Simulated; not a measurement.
Data:

TiSi:
```cif
data_Si4Ti4
_chemical_formula_sum 'Ti4 Si4'
_space_group_name_H-M_alt 'Pnma'
_space_group_IT_number 62
_space_group_name_Hall '-P 2ac 2n'
_cell_length_a 6.53341
_cell_length_b 3.64822
_cell_length_c 5.00852
_cell_angle_alpha 90.000
_cell_angle_beta 90.000
_cell_angle_gamma 90.000
loop_
_space_group_symop_operation_xyz
  'x, y, z'
  '-x, -y, -z'
  '-x+1/2, -y, z+1/2'
  'x+1/2, y, -z+1/2'
  'x+1/2, -y+1/2, -z+1/2'
  '-x+1/2, y+1/2, z+1/2'
  '-x, y+1/2, -z'
  'x, -y+1/2, z'
loop_
_atom_site_label
_atom_site_type_symbol
_atom_site_symmetry_multiplicity
_atom_site_Wyckoff_symbol
_atom_site_fract_x
_atom_site_fract_y
_atom_site_fract_z
_atom_site_occupancy
Ti1 Ti 4 c 0.17605 0.25000 0.12879 1
Si1 Si 4 c 0.04424 0.25000 0.64590 1
```

This is the PBE-relaxed structure.

### Question
All from the unnamed program at the PBE level (PAW), unless another level is named. Give the electronic character.

### Answer
metallic (no gap).

### Question
And the density of states at the Fermi level?

### Answer
0.24 states/eV per atom (mean over ±0.08 eV).

### Question
Predict the formation energy from the elements (no fitted shifts).

### Answer
-0.77 eV/atom.

The workflow started from a Materials Project entry (that database holds measured and hypothetical structures alike); the Crystallography Open Database copy checked does not list it. COD files the formula under space group No. 25, so this cell is another polymorph or a model. Whether it is the stable phase at ambient conditions was not checked. The cell was relaxed with PBE under the symmetry of its start; its stability against distortions is not shown here. The run is not spin-polarised. The references are the lowest solids computed at this level, not always the standard phases.

Potentials: the earlier of the program's two PAW sets.
